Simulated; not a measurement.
An unnamed-code run. Input:

Unnamed-code input:
```yaml
crystal:
  lattice:
    - [1.9189553198, 1.1079093705, 9.4820888527]
    - [-1.9189553198, 1.1079093705, 9.4820888527]
    - [0.0, -2.2158187409, 9.4820888527]
  atoms:
    - { symbol: Si, position: [0.7359099362, 0.7359099362, 0.7359099362] }
    - { symbol: Si, position: [0.8193238136, 0.8193238136, 0.8193238136] }
    - { symbol: Si, position: [0.1806761864, 0.1806761864, 0.1806761864] }
    - { symbol: Si, position: [0.2640900638, 0.2640900638, 0.2640900638] }
    - { symbol: Si, position: [0.958634169, 0.958634169, 0.958634169] }
    - { symbol: Si, position: [0.041365831, 0.041365831, 0.041365831] }
kpoints:
  mp_grid: { grid: [8, 8, 8] }
  band_path:
    path:
      - [[0.0, 0.0, 0.0], [0.5, 0.5, 0.5], [0.824231913, 0.175768087, 0.5]]  # Γ-T-H_2
      - [[0.5, -0.175768087, 0.175768087], [0.5, 0.0, 0.0], [0.0, 0.0, 0.0], [0.3378840435, -0.3378840435, 0.0]]  # H_0-L-Γ-S_0
      - [[0.6621159565, 0.0, 0.3378840435], [0.5, 0.0, 0.5], [0.0, 0.0, 0.0]]  # S_2-F-Γ
      - [VBM, CBM]
    npoints: 16
hamiltonian:
  xc: r2scan
  pseudopotentials: { kind: paw }
scf:
  n_extra_bands: 12
  convergence: { dr2_threshold: 0.0000000001 }
  occupations: { method: fixed }
checkpoint: { write: static.run }
output:
  forces: true
  stress: true
  eigenvalues: true
  cutoff_correction: 700 eV
  dos:
    e_range: [-15.0, 12.0]
    de: 0.05
    nscf_kmesh: { grid: [13, 13, 13] }
    projected: { site_lists: { cell: [Si] } }
```

Output (shortened):

```
basis.fft_grid_basis auto: the FFT boxes are laid along the combinations [[1, 0, -1], [0, 1, -1], [0, 0, 1]] of the cell's own vectors, 3.838, 3.838 and 9.738 …
Pseudopotentials: kind: paw
Pseudopotential: Si, paw, valence charge 4
Functional definition: r2SCAN
Crystal: 6 atoms, lattice volume = 120.955 Å³
Basis set: ecut = 500 eV, 3041 PW (Γ), FFT grids on a1−a3, a2−a3, a3, exchange–correlation on 120×120×288 points (64 copies of the dense FFT grid, shifted against one another)
Bands: 24, of which v1, the nominal top of the filled ones, is band 12 counted from 1 (11 counted from 0)
Symmetry: 12 space group operations
Space group: R-3m (ITA 166), of the structure as read, at distance tolerance 4.9e-5 Å
k-points: 65 of 512
PAW frozen core: Si, regenerated for the run's functional
Initial wavefunctions: pseudopotential atomic-orbital guess
Eigensolver: davidson
Functional: x = r2scan, c = r2scan; τ floored in thin density (d = 2e-4 eV/Å³)
SCF iter   1: F=—  HF=-3834.303734 eV  |F-HF|=—  |Δ(HF+E_count)|=         —  Δρ=3.45e-3  dr2=1.15e-2  dr2_τ=3.66e-2  ethr=1.77e-3  ⟨swp⟩=4.5  Hψ=6972  notcnv=0  defer=628
all-band conjugate gradients solve this SCF's bands
preconditioner: auto → Resta (q_TF=auto, 2.084 Å⁻¹)
SCF iter   2: F=—  HF=-3834.350891 eV  |F-HF|=—  |Δ(HF+E_count)|=   4.72e-2  Δρ=2.29e-3  dr2=4.78e-3  dr2_τ=1.83e-5  ethr=4.79e-5  ⟨swp⟩=2.0  Hψ=2990  notcnv=0  defer=650
SCF iter   3: F=—  HF=-3834.350084 eV  |F-HF|=—  |Δ(HF+E_count)|=   8.07e-4  Δρ=2.98e-4  dr2=1.55e-4  dr2_τ=4.98e-6  ethr=1.99e-5  ⟨swp⟩=3.0  Hψ=2164  notcnv=0  defer=650
SCF iter   4: F=—  HF=-3834.350122 eV  |F-HF|=—  |Δ(HF+E_count)|=   3.83e-5  Δρ=8.20e-5  dr2=5.53e-6  dr2_τ=1.73e-7  ethr=6.45e-7  ⟨swp⟩=2.6  Hψ=1962  notcnv=0  defer=619
SCF iter   5: F=—  HF=-3834.350126 eV  |F-HF|=—  |Δ(HF+E_count)|=   3.18e-6  Δρ=1.95e-5  dr2=5.17e-7  dr2_τ=5.30e-9  ethr=2.30e-8  ⟨swp⟩=2.0  Hψ=2024  notcnv=0  defer=348
SCF iter   6: F=—  HF=-3834.350127 eV  |F-HF|=—  |Δ(HF+E_count)|=   1.51e-6  Δρ=4.10e-6  dr2=2.84e-8  dr2_τ=2.14e-10  ethr=2.15e-9  ⟨swp⟩=2.0  Hψ=2035  notcnv=0  defer=314
SCF iter   7: F=—  HF=-3834.350127 eV  |F-HF|=—  |Δ(HF+E_count)|=   2.29e-8  Δρ=5.93e-7  dr2=4.57e-10  dr2_τ=8.91e-12  ethr=1.18e-10  ⟨swp⟩=2.9  Hψ=2184  notcnv=0  defer=314
SCF iter   8: F=-3834.350127 eV  HF=-3834.350127 eV  |F-HF|=1.23e-11  |Δ(HF+E_count)|=  4.72e-10  Δρ=1.34e-7  dr2=1.27e-11  dr2_τ=1.86e-13  ethr=1.00e-12  ⟨swp⟩=12.8  Hψ=10727  notcnv=0
SCF 1 converged in 8 iterations: F = -3834.350127 eV  dr2 = 1.27e-11
NSCF: frozen V_eff on 32 k-points
NSCF: frozen V_eff on 32 k-points
NSCF: frozen V_eff on 32 k-points
NSCF: frozen V_eff on 32 k-points
NSCF: frozen V_eff on 9 k-points
NSCF: frozen V_eff on 9 k-points
NSCF: frozen V_eff on 18 k-points
NSCF: frozen V_eff on 12 k-points
NSCF: frozen V_eff on 9 k-points
NSCF: frozen V_eff on 15 k-points
NSCF: frozen V_eff on 4 k-points
NSCF: frozen V_eff on 1 k-points
NSCF: frozen V_eff on 10 k-points
NSCF: frozen V_eff on 4 k-points
NSCF: frozen V_eff on 1 k-points
NSCF: frozen V_eff on 10 k-points
NSCF: frozen V_eff on 4 k-points
NSCF: frozen V_eff on 1 k-points
NSCF: frozen V_eff on 10 k-points
NSCF: frozen V_eff on 11 k-points
NSCF: frozen V_eff on 7 k-points
NSCF: frozen V_eff on 132 k-points
NSCF: frozen V_eff on 231 k-points
SCF converged after 8 iterations
Free energy (F): -3834.350127 eV
Harris-Foulkes:  -3834.350127 eV  (|F-HF|=1.23e-11)
Internal energy: -3834.350127 eV  (E = F + TS)
E sigma→0 (E₀):  -3834.350127 eV
Estimated correction to a cutoff of 700 eV: -0.004379 eV
Fermi energy:    6.255661 eV
--- Per-component energies (eV) ---
  E_band       = 19.356878
  E_kinetic    = 242.475476
  E_local      = -162.382693  (includes V_loc(G=0)·N_el)
  E_nonlocal   = 149.946121
  E_hartree    = 45.534997
  E_xc         = -309.032257
  E_vxc        = -298.465530  (∫ρ·V_xc dr)
  E_paw        = -3117.046515  (= ΣΔE_a)
  E_vpaw       = -14.965523  (= ΣTr[D̂ρ^β])
  E_aug_tail   = 0.000026  (compensation charges beyond the density's cutoff)
  E_vtau       = 11.678995  (kinetic-family band-sum trace: ∫τ·v_τ [+ j·A + Jᵃ·Aᵃ] dr)
  E_ewald      = -683.386683
  E_core_change = -0.458598  (= ΣΔE_core)
  E_smearing   =  0.000000  (= −TS)
  E_closure    = 0.000000  (closes the sum)
  Σ components = -3834.350127   (vs F -3834.350127, Δ=0.00e0)
  [band-id]    e_kinetic+e_local+e_nonlocal+2·e_hartree+e_vxc+e_vpaw+e_augmentation_tail+e_vtau = 19.356864   (vs E_band 19.356878, Δ=-1.36e-5)
--- Forces (eV/Å), atoms counted from 1 ---
  atom   1  Si     0.00000000     0.00000000    -0.00020773
  atom   2  Si     0.00000000     0.00000000     0.00020218
  atom   3  Si     0.00000000     0.00000000    -0.00020218
  atom   4  Si     0.00000000     0.00000000     0.00020773
  atom   5  Si     0.00000000     0.00000000    -0.00047506
  atom   6  Si     0.00000000     0.00000000     0.00047506
  max |Σ_I F_I| component: 0.0 eV/Å
--- Stress (GPa, compression-positive) ---
       -0.002224       0.000000       0.000000
        0.000000      -0.002224       0.000000
        0.000000       0.000000      -0.000536
  P = ⅓ Tr σ = -0.0017 GPa (-0.017 kbar)
  The stress holds the Pulay correction. Without it, at fixed plane waves, as pw.x and ABINIT print it: P = -0.0094 GPa
  The stress includes an estimate of the error left by incomplete SCF convergence (largest component 0.0000 GPa).
--- Band table (eV; the first three rows and the last of 65) ---
  k-point 0: bands = ["-6.4150", "-4.9896", "-4.9845", "0.5055", "0.5265", "4.9890", "4.9890", "5.0699", "5.0699", "6.0128", "6.2557", "6.2557", "7.9782", "8.2130", "8.6083", "8.6083", "8.8946", "9.7158", "9.7158", "10.2278", "10.3248", "10.3248", "13.0163", "13.0163"]
  k-point 1: bands = ["-6.2217", "-4.9048", "-4.6911", "0.3647", "0.7948", "3.6519", "4.0031", "4.5931", "4.7505", "4.9698", "5.7461", "5.9556", "8.2210", "8.7134", "9.0894", "9.1047", "9.5207", "9.8671", "10.1491", "10.4248", "11.0020", "11.4705", "12.1196", "12.6834"]
  k-point 2: bands = ["-5.6546", "-4.4533", "-4.0418", "0.0687", "0.7043", "2.0730", "2.8082", "2.9152", "3.9729", "4.1198", "5.0517", "5.3958", "7.7989", "8.0173", "9.1477", "9.5297", "9.7494", "10.5384", "10.8149", "11.7803", "12.0916", "12.4747", "12.7171", "13.0036"]
  k-point 64: bands = ["-6.0474", "-6.0319", "-4.0076", "-1.1699", "3.5700", "3.5782", "4.7627", "4.7627", "5.6618", "5.6618", "5.7891", "5.7891", "7.7671", "8.7498", "8.9970", "8.9970", "9.0494", "9.3749", "9.3749", "10.3637", "10.3637", "12.0749", "12.1223", "13.3382"]
  band table: 24 of 24 bands, residual norms ≤ 1.0e-3 eV
```

Cost: roughly 80 core-seconds on shared cores.

The start of the workflow was typed in or built on a structure type; neither database checked (COD, Materials Project) lists it. It is not the phase usual at ambient conditions (space group No. 227). Symmetry was held in the r²SCAN relaxation; whether a distortion lowers the energy is not shown.

Potentials: the later of the program's two PAW sets.

The unnamed code is a plane-wave DFT program.
